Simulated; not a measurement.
SiO2 (rutile, space group No. 136) at seven volumes, the unnamed program at the r²SCAN level (PAW), shape and atoms relaxed at each. One row is withheld.

| V (Å³/atom) | P (GPa) | gap on the k-mesh (eV) |
|---|---|---|
| 7.090 | 36.02 | 7.85 |
| 7.324 | 21.90 | 7.57 |
| 7.557 | 9.98 | 7.02 |
| 7.791 | 0.00 | 6.51 |
| 8.025 | -8.23 | 6.06 |
| 8.259 | ? | ? |
| 8.492 | -19.94 | 5.33 |

### Question
Fit the shown pressures and predict the withheld one.

### Answer
P = (3/2)B₀(x^(7/2) − x^(5/2))[1 + (3/4)(B′ − 4)(x − 1)] with x = (V₀/V)^(2/3). Least squares on the six rows gives V₀ = 7.793 Å³/atom, B₀ = 295 GPa, B′ = 5.48. At V = 8.259, x = 0.9620 and P = -14.61 GPa. The run itself gave -14.85 GPa.

### Question
Do the same for the gap.

### Answer
A parabola in y = ln(V/V₀) gives E_g = 6.55 + (-14.6)y + (0)y² eV; at y = 0.0581 that is 5.70 eV. The run gave 5.66 eV. Among the shown rows the gap falls much less over the first volume step than over the second, which one parabola cannot follow; the band edges may move to other bands or points under strong compression.

Space group P4_2/mnm (rutile). This is a known high-pressure phase of the composition, computed here at zero temperature, at the pressures in the table. The r²SCAN relaxation kept the symmetry of its start; its stability against distortions is not shown here.

Potentials: the later of the program's two PAW sets.
